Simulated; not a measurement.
# What moves the field gradients of ReSbO6?

Cell of run 1: a computed structure from the Materials Project (it need not be an observed phase), atoms as given.

Space group P2_1/m (No. 11); a = 5.2164, b = 7.3823, c = 5.3635 Å, β = 90.02°.

| site | Wyckoff | site symmetry | x | y | z |
| --- | --- | --- | --- | --- | --- |
| Re | 2b | -1 | 0.5000 | 0.5000 | 0.0000 |
| Sb | 2c | -1 | 0.0000 | 0.5000 | 0.5000 |
| O5 | 4f | 1 | 0.6893 | 0.5498 | 0.7124 |
| O6 | 4f | 1 | 0.7927 | 0.9504 | 0.1909 |
| O11 | 2e | m | 0.1200 | 0.7500 | 0.5230 |
| O13 | 2e | m | 0.5853 | 0.2500 | 0.9837 |

One atom of each set is listed.

All runs are DFT with the program (plane waves and PAW, scalar-relativistic unless spin–orbit coupling is named, Γ-centred meshes, Fermi–Dirac smearing where given) in this cell.

Run 1: PBE, atoms as given; 420 eV, 5×4×5 k-points, smearing 0.02 eV.
Run 2: r2SCAN, atoms as given; 500 eV, 5×4×5 k-points, smearing 0.02 eV.
Run 3: LDA, atoms as given; 420 eV, 5×4×5 k-points, smearing 0.02 eV.

```csv
run,Re V_zz (η),Sb V_zz (η),O13 V_zz (η)
1,13.32 (0.06),-11.22 (0.19),6.13 (0.18)
2,?,?,?
3,13.07 (0.06),-10.87 (0.20),5.77 (0.20)
```

V_zz in 10²¹ V/m²; 3 of the 6 sets of like atoms are followed.

(1) Estimate the row of run 2.

Answers

(1) Re: 13.94 (0.08); Sb: -11.91 (0.17); O13: 6.41 (0.16). It lies nearest to run 1, from whose tensors on these sites it differs by 0.70 at most (largest principal value of the difference, on Sb).

Leaving out spin–orbit coupling shifts gradients on Re by a few per cent, and by more where contributions nearly cancel. With these PAW files V_zz is typically within 2 to 3 % of all-electron values, but misses above 10 % occur on Sb. In runs 1, 2, 3 the atoms aren't at the calculated equilibrium (largest force 0.51, 0.67, 0.79 eV/Å). The cell isn't the equilibrium one in runs 2, 3 (calculated pressure -9, -12 GPa), and the entry's cell may itself be off.

Timing: 3 timed runs behind this (inputs of 16 atoms) took 38 to 74 s of wall time each, on one thread of AMD EPYC 9R14 (Zen 4). Launch command: `dft run input.yaml --threads 1 --pin off --max-ram 2560MiB --backend cpu --events-out ev --progress --plain --runs-dir out`. The hosts were shared with other jobs. The program was a development build.
